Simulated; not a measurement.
Energy landscape near a HfPd structure

Computed with DFT PBE, scalar-relativistic, plane waves, PAW.

Plane waves to 420 eV, a k mesh through Γ of 12×12×12 on the computed 2-atom cell and Gaussian smearing (0.10 eV); no spin polarisation.

Reference cell:

```yaml
crystal:
  lattice:
    - [3.30558, 0.00000, 0.00000]
    - [0.00000, 3.30558, 0.00000]
    - [0.00000, 0.00000, 3.30558]
  atoms:
    - { symbol: Hf, position: [0.00000, 0.00000, 0.00000] }
    - { symbol: Pd, position: [0.50000, 0.50000, 0.50000] }
```

Each variant moves atoms of this cell by the vectors given, if any (Å), and then applies a symmetric strain (tensor components, Cartesian axes). The reference cell isn't relaxed at this level. Energies are per atom at zero smearing, counted from the lowest variant. Pressure is positive in compression.

1. strain (xx yy zz yz xz xy, %) -1.03 -1.03 -1.03 0.00 0.00 0.00
2. strain (xx yy zz yz xz xy, %) -1.35 -1.35 -1.35 6.00 -6.00 -6.00
3. strain (xx yy zz yz xz xy, %) 1.15 1.15 1.15 0.00 0.00 0.00

```tsv
variant	ΔE (meV/atom)	P (GPa)	largest force (eV/Å)	gap on mesh (eV)	space group
1	24.7	8.95	0.00	0	Pm-3m
2	?	?	?	?	?
3	0.0	-1.65	0.00	0	Pm-3m
```

**Question.** Give the withheld rows.

**Answer.**
```csv
variant,ΔE (meV/atom),P (GPa),largest force (eV/Å),gap on mesh (eV),space group
2,144.9,16.18,0.00,0,R-3m
```

Spin-orbit coupling is left out, which matters for the bands of heavy elements.

Cost: 3 timed runs behind this (PBE single point; inputs of 2 atoms) took 10 to 18 s of wall time each, on one thread (processor not recorded). Launch command: `dft run input.yaml --threads 1 --pin off --max-ram 1331MiB --backend cpu --events-out ev --progress --plain --runs-dir out`. The program was a development build.
